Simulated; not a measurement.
This input for AuCu3-type ThP₃ was spoiled on purpose:

```yaml
crystal:
  lattice:
    - [4.1487487721, 0.0, 0.0]
    - [0.0, 4.1487487721, 0.0]
    - [0.0, 0.0, 4.1487487721]
  atoms:
    - { symbol: Th, position: [0.0, 0.0, 0.0] }
    - { symbol: P, position: [0.0, 0.5, 0.5] }
    - { symbol: P, position: [0.5, 0.5, 0.0] }
    - { symbol: P, position: [0.5, 0.0, 0.5] }
basis:
  ecutwfc: 420
  ecutrho_ratio: 4
kpoints:
  mp_grid: { grid: [8, 8, 8] }
hamiltonian:
  xc: pbesol
scf:
  occupations: { method: gaussian, width: 0.05 }
  max_iter: 50
output:
  forces: true
  stress: true
magnetization:
  spin_polarized: 2.5
```

Launched as:
```sh
dft run input.yaml --threads 4 --pin off --max-ram 4096MiB --backend cpu --events-out ev --progress --plain --runs-dir out
```

Q: What is wrong with it?

A: A value of the wrong type. Against the sound input: magnetization.spin_polarized: 2.5 (the cap on iterations is only a precaution).

What the program printed:

```
Error: YAML parse error: error: line 25 column 19: invalid boolean (strict mode expects true/false)
  --> <input>:25:19
   |
```

The input was refused before any iteration. Run time: 0.02 s on 4 threads of Arm Neoverse V2, on a shared host, peak memory 0.022 GiB. The run before the change (PBEsol, 420 eV, 8×8×8 mesh) gave:

```tsv
run	P (GPa)	gap on the mesh (eV)	cell moment (μB)	largest force component (eV/Å)
sound	0.0	metal	–	0.000
```

The structure was built from a prototype; whether the compound forms in it isn't claimed.

Of that run: The cell is a metal with an odd number of electrons, and spin polarisation wasn't tried.
